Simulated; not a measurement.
Here is the system:

ReTe2:
```cif
data_ReTe2
_chemical_formula_sum 'Re1 Te2'
_space_group_name_H-M_alt 'P 1'
_space_group_IT_number 1
_cell_length_a 7.17668
_cell_length_b 7.17668
_cell_length_c 7.17668
_cell_angle_alpha 27.288
_cell_angle_beta 27.288
_cell_angle_gamma 27.288
loop_
_space_group_symop_operation_xyz
  'x, y, z'
loop_
_atom_site_label
_atom_site_type_symbol
_atom_site_fract_x
_atom_site_fract_y
_atom_site_fract_z
_atom_site_occupancy
Re1 Re 0.00000 0.00000 0.00000 1
Te1 Te 0.24218 0.24218 0.24218 1
Te2 Te 0.75782 0.75782 0.75782 1
```

This is the PBE+D3(BJ)-relaxed structure.

Problem. All from DFT-PBE+D3(BJ) with PAW potentials, unless another level is named. Estimate the electronic character.

Solution. metallic (no gap).

Problem. Predict the density of states at the Fermi level.

Solution. 0.65 states/eV per atom (mean over ±0.08 eV).

Problem. Next, the formation energy from the elements (no fitted shifts)?

Solution. 0.29 eV/atom.

Space group R-3m. The cell is a constructed one: a structure type filled with these elements; neither database checked (COD, Materials Project) lists it. Its standing as an ambient phase is unchecked. The cell was relaxed with PBE+D3(BJ) under the symmetry of its start; whether a distortion lowers the energy is not shown. The run is not spin-polarised. With an odd number of electrons in the cell and no spin polarisation, the count alone makes it a metal. The references are the lowest solids computed at this level, not always the standard phases. Spin–orbit coupling is left out wherever it is not named.

Potentials: the earlier of the program's two PAW sets.
